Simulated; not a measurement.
Here is the system:

SiNF:
```yaml
crystal:
  lattice:
    - [2.88227, 0.00000, 0.00000]
    - [0.00000, 4.78704, 0.00000]
    - [0.00000, 0.00000, 4.81069]
  atoms:
    - { symbol: Si, position: [0.00000, 0.38750, 0.99137] }
    - { symbol: N, position: [0.50000, 0.48252, 0.82399] }
    - { symbol: F, position: [0.00000, 0.05720, 0.01797] }
    - { symbol: Si, position: [0.50000, 0.61250, 0.49137] }
    - { symbol: N, position: [0.00000, 0.51748, 0.32399] }
    - { symbol: F, position: [0.50000, 0.94280, 0.51797] }
```

This is the LDA-relaxed structure. x, y and z are the axes in which the lattice vectors are written.

**Question.** All from plane-wave PAW LDA, unless another level is named. Give the electronic dielectric constant ε∞ (DFPT).

**Answer.** 3.27 (xx), 2.58 (yy), 3.19 (zz).

**Question.** Predict the static dielectric constant ε0 (ions relaxed, cell fixed).

**Answer.** 6.54 (xx), 3.69 (yy), 6.50 (zz).

**Question.** What about the Born charges (a third of the trace)?

**Answer.** Si +3.21, N -2.23, F -0.98 e.

Space group Pmn2_1. The start of the workflow was typed in or built on a structure type; neither database checked (COD, Materials Project) lists it. Its standing as an ambient phase is unchecked. Symmetry was held in the LDA relaxation; its stability against distortions is not shown here. The volume moved by -42 % from the start of the relaxation. A crystal of weakly bound layers computed without a dispersion correction: the cell and the soft elastic constants depend strongly on that.

Potentials: the earlier of the program's two PAW sets. The files were generated under PBE; for other functionals the program regenerates the frozen cores, and for LDA and PBEsol the local potential too.
